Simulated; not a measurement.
**Calculated ²⁰⁹Bi NMR of the central transition for Bi2S3**

Cell: an entry of the Crystallography Open Database (COD), its atoms then relaxed with PBE in this cell.

```
CELL_PARAMETERS angstrom
11.35400 0.00000 0.00000
0.00000 3.99110 0.00000
0.00000 0.00000 11.18800
ATOMIC_POSITIONS crystal
Bi 0.48677 0.25000 0.32514
Bi 0.01323 0.75000 0.82514
Bi 0.98677 0.25000 0.17486
Bi 0.51323 0.75000 0.67486
Bi 0.33881 0.75000 0.03215
Bi 0.16119 0.25000 0.53215
Bi 0.83881 0.75000 0.46785
Bi 0.66119 0.25000 0.96785
S 0.28457 0.25000 0.19235
S 0.21543 0.75000 0.69235
S 0.78457 0.25000 0.30765
S 0.71543 0.75000 0.80765
S 0.54970 0.75000 0.12929
S 0.95030 0.25000 0.62929
S 0.04970 0.75000 0.37071
S 0.45030 0.25000 0.87071
S 0.37787 0.75000 0.44385
S 0.12213 0.25000 0.94385
S 0.87787 0.75000 0.05615
S 0.62213 0.25000 0.55615
```

Atom numbers follow the list; atoms alike are taken as one site, whose name carries the number of the first.

Level of theory: DFT, PBE, plane waves and PAW, scalar-relativistic, 420 eV cutoff, Γ-centred 3×7×3 k-points, Fermi–Dirac smearing 0.02 eV.

²⁰⁹Bi has I = 9/2 and Q = -516.0 mb (Pyykkö 2018); at 28.2 T its Larmor frequency is ν₀ = 196.3 MHz (from the bare nuclear moment; shielding lowers the observed one by a per cent or two). Only the quadrupole interaction is simulated: positions count from each site's isotropic chemical shift, and shift anisotropy, dipolar and J coupling are left out.

Task: Give C_Q, η, the quadrupolar product P_Q = |C_Q|(1 + η²/3)^½, the second-order isotropic shift and the breadth of the pattern (static powder) for each Bi site.

Result: 

| site | first shell | C_Q (MHz) | η | P_Q (MHz) | δ_QIS (ppm) | breadth (kHz) |
| --- | --- | --- | --- | --- | --- | --- |
| Bi1 | 7 S at 2.70–3.39 Å | -94.6 | 0.99 | 109 | -428 | 630 |
| Bi5 | 7 S at 2.63–3.32 Å | 242 | 0.09 | 242 | -2117 | 2325 |

δ_QIS = −(ν_Q²/30ν₀²)[I(I+1) − 3/4](1 + η²/3) × 10⁶ ppm with ν_Q = 3|C_Q|/[2I(2I−1)]; it falls as 1/B₀² in ppm, and the breadth as 1/B₀ in kHz.

Spin–orbit coupling is left out, which by the program's warning shifts gradients at and beside heavy atoms such as Bi by some per cent, and by up to a factor of two. Newer work puts Q(²⁰⁹Bi) near −420 mb, which would lower these couplings by about a fifth.

The run behind this (20 atoms in its input) took 3.9 min of wall time on 2 threads of Arm Neoverse V1, with a peak memory of 1.5 GiB. The command was `dft run input.yaml --threads 2 --pin off --max-ram 5120MiB --backend cpu --events-out ev --progress --plain --runs-dir out`. The host was shared with other jobs. The program was a development build.
